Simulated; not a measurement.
Question: Each is relaxed and computed with PBE in a plane-wave PAW code. Which is the only metal?
(A) BAs, zinc blende
(B) BC5, P3m1 (Pearson symbol hP6)
(C) SnC, wurtzite
(D) SiC, wurtzite

Answer: B, BC5, P3m1 (Pearson symbol hP6). BC5: metal; SnC: gap 0.80 eV (direct); BAs: gap 1.20 eV (indirect); SiC: gap 2.31 eV (indirect). Typed or built starts, not in the databases checked: SnC, wurtzite. Standing as an ambient phase not checked: BC5, P3m1 (Pearson symbol hP6). All cells were relaxed under the symmetry of their starts (and spin orders); stability against distortions was not tested throughout. Scalar-relativistic: spin–orbit coupling is off unless named, which matters more the heavier the elements.

Potentials: the earlier of the program's two PAW sets.
